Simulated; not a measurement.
## LaBi: input and output

Input file of the program:

```yaml
crystal:
  lattice:
    - [0.0, 3.287448, 3.287448]
    - [3.287448, 0.0, 3.287448]
    - [3.287448, 3.287448, 0.0]
  atoms:
    - { symbol: La, position: [0.0, 0.0, 0.0] }
    - { symbol: Bi, position: [0.5, 0.5, 0.5] }
  symmetry: { tolerance: 0.0003 }
kpoints:
  mp_grid: { grid: [9, 9, 9], shift: [0, 0, 0] }
  band_path:
    path:
      - [0.0, 0.0, 0.0]
      - [0.5, 0.0, 0.5]
      - [0.625, 0.25, 0.625]
      - [0.375, 0.375, 0.75]
      - [0.0, 0.0, 0.0]
      - [0.5, 0.5, 0.5]
      - [0.5, 0.25, 0.75]
      - [0.5, 0.0, 0.5]
    npoints: 8
magnetization:
  spin_polarized: false
scf:
  occupations: { method: fermi_dirac }
  lower_state_search: "off"
  max_iter: 200
hamiltonian:
  pseudopotentials: { kind: paw }
  xc: r2scan
basis:
  ecutwfc: 500
  fft_grid_basis: typed
output:
  forces: true
  stress: true
  eigenvalues: true
  bader: true
  populations: true
  elf: true
  write_potential: true
  volumetric_format: npy
  dos:
    e_range: [-12, 8]
    de: 0.05
    projected: { site_lists: { Bi: [Bi], La: [La] } }
checkpoint:
  read: saved_state
```

The run starts from an earlier solution of this cell. 

Excerpt of what it printed:

```
SCF iter   1: F=-18678.3388 eV  Δρ=5.67e-4  dr2=2.13e-4  dr2_τ=1.66e-2
SCF iter   2: F=-18678.3412 eV  Δρ=2.90e-4  dr2=8.00e-5  dr2_τ=1.10e-5
SCF iter   3: F=-18678.3413 eV  Δρ=1.56e-4  dr2=8.51e-6  dr2_τ=2.51e-6
SCF iter   4: F=-18678.3413 eV  Δρ=4.51e-5  dr2=5.23e-7  dr2_τ=2.84e-7
SCF iter   5: F=-18678.3413 eV  Δρ=6.29e-6  dr2=6.05e-8  dr2_τ=4.34e-9
Free energy (F): -18678.3413 eV
Harris-Foulkes:  -18678.3413 eV  (|F-HF|=9.32e-8)
Internal energy: -18678.3343 eV  (E = F + TS)
E sigma→0 (E₀):  -18678.3378 eV
Entropy (-TS):   -0.0070 eV (-3.501 meV/atom)
Fermi energy:    10.2899 eV
--- Per-component energies (eV) ---
  E_band       = -158.2580
  E_kinetic    = 495.1563
  E_local      = -1943.1374  (includes V_loc(G=0)·N_el)
  E_nonlocal   = 652.5751
  E_hartree    = 647.1707
  E_xc         = -272.6064
  E_vxc        = -316.0837  (∫ρ·V_xc dr)
  E_paw        = -16127.5024  (= ΣΔE_a)
  E_vpaw       = -359.8945  (= ΣTr[D̂ρ^β])
  E_aug_tail   = -0.0003  (compensation charges beyond the density's cutoff)
  E_vtau       = 18.7816  (kinetic-family band-sum trace: ∫τ·v_τ [+ j·A + Jᵃ·Aᵃ] dr)
  E_ewald      = -2130.9339
  E_core_change = 0.9441  (= ΣΔE_core)
  E_smearing   = -0.0070  (= −TS)
--- Stress (GPa, compression-positive) ---
        2.1602       0.0000       0.0000
        0.0000       2.1602       0.0000
        0.0000       0.0000       2.1602
  P = ⅓ Tr σ = 2.1602 GPa (21.602 kbar)
--- Bader charges: 2 sites ---
  site symbol  charge [e]  shift [e]
     0     La      1.5459     0.0000
     1     Bi     -1.5459     0.0000
```

Origin: a known structure type with other elements, at an estimated volume, so it need not be a known compound. Caveats: f levels without a U or exact exchange are poorly placed.

Time and hardware: the run behind this (2 atoms in its input) took 22 s on one thread (processor not recorded). The program was a development build.
